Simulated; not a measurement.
## Bi2Te3: 209Bi nuclear quadrupole resonance

Cell: a Materials Project structure (computed, not necessarily an observed phase).

```
Bi Te
1.0
     2.20907    1.27540   10.75243
    -2.20907    1.27540   10.75243
     0.00000   -2.55081   10.75243
Bi Te
2 3
Direct
  0.60317 0.60317 0.60317
  0.39683 0.39683 0.39683
  0.78319 0.78319 0.78319
  0.00000 0.00000 0.00000
  0.21681 0.21681 0.21681
```

Atoms are numbered from 1 in the order listed; like atoms form one site, named after its first atom.

Level of theory: DFT, r2SCAN, plane waves and PAW, scalar-relativistic, 500 eV cutoff, Γ-centred 9×9×9 k-points, Fermi–Dirac smearing 0.01 eV.

209Bi: I = 9/2, Q = -516.0 mb (year-2017 value). Static lattice, zero field.

**Question.** Predict the zero-field 209Bi lines of each site.

**Answer.** For I = 9/2 and η = 0 the lines are |C_Q|/24 times 1, 2, 3 and 4; η shifts the lowest up most.

```csv
site,atoms,V_zz (10²¹ V/m²),C_Q (MHz),η,line frequencies (MHz)
Bi,"1, 2",2.15,-26.9,0.00,"1.12, 2.24, 3.36, 4.48"
```

An axis of threefold or higher order runs through Bi, so V_zz lies along it and η is zero.

Spin–orbit coupling is left out, which by the program's warning shifts gradients at and beside heavy atoms such as Bi by some per cent, and by up to a factor of two. Newer work puts Q(²⁰⁹Bi) near −420 mb, which would lower these couplings by about a fifth.

The run behind this (5 atoms in its input) needed 3.7 min on one thread of Arm Neoverse N1, with a peak memory of 1.2 GiB. Command: `dft run input.yaml --threads 1 --pin off --max-ram 3072MiB --backend cpu --events-out ev --progress --plain --runs-dir out`. The host was shared, so the time is rough. The program was a development build.
